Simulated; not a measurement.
# Property card for two-dimensional C3H

C$_{3}$H:
```
CELL_PARAMETERS angstrom
      2.52874     0.00000     0.00000
     -1.26437     2.18995     0.00000
      0.00000     0.00000    40.00000
ATOMIC_POSITIONS crystal
  C  0.00000 0.00000 0.44256
  C  0.33333 0.66667 0.45475
  C  0.33333 0.66667 0.49358
  C  0.66667 0.33333 0.50642
  C  0.66667 0.33333 0.54525
  C  0.00000 0.00000 0.55744
  H  0.00000 0.00000 0.41484
  H  0.00000 0.00000 0.58516
```
Free-standing layer in the xy plane with vacuum along z and no interaction between images.

Method: the unnamed program at the PBE level (PAW). Lattice and atoms are relaxed at this level; other levels are named.

Structure:

```
Item                                        Result
-------------------------------------  -----------
In-plane lattice                       a = 2.529 Å
Distance between the outermost nuclei       6.81 Å
```

Electronic structure:

```
Quantity                                                                Value
-------------------------------------------  --------------------------------
Band gap                                                     2.88 eV (direct)
Valence-band maximum                                                     at Γ
Conduction-band minimum                                                  at Γ
Ionisation potential (Kohn–Sham)                                      3.84 eV
Electron affinity (Kohn–Sham)                                         0.96 eV
Electron effective mass, in the valley at Γ                            1.1 mₑ
Hole effective mass, in the valley at Γ      band 1: 0.83 mₑ; band 2: 0.28 mₑ
```

Space group P-3m1 (diamond (111) sheet of 3 bilayers). The layer was typed in or built on a layer type; whether it exists free-standing was not checked. The PBE relaxation kept the symmetry of its start; whether a distortion lowers the energy is not shown.

Potentials: the later of the program's two PAW sets.
